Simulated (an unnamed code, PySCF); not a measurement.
Problem. Find candidates with orbital gap 10 to 15 eV (ωB97X/def2-TZVPD, PySCF); atomisation energy De 290 to 390 kcal/mol (CCSD(T)/CBS(def2-TZVPPD,def2-QZVPPD), the unnamed code); highest occupied level -11 to -7.9 eV (PBE0/def2-TZVPD, PySCF).

Solution. One answer among several that fit: 

```tsv
substance	orbital gap	atomisation energy De	highest occupied level	conditions
H3ClSi (SMILES [SiH3]Cl)	13.08 eV	340.6 kcal/mol	-9.06 eV	gas phase, geometry B3LYP-D3(BJ)/def2-TZVP; geometry B3LYP-D3(BJ)/def2-TZVP (unnamed code). Frozen core, no spin-orbit coupling
```

Stability and synthesis are not judged here.
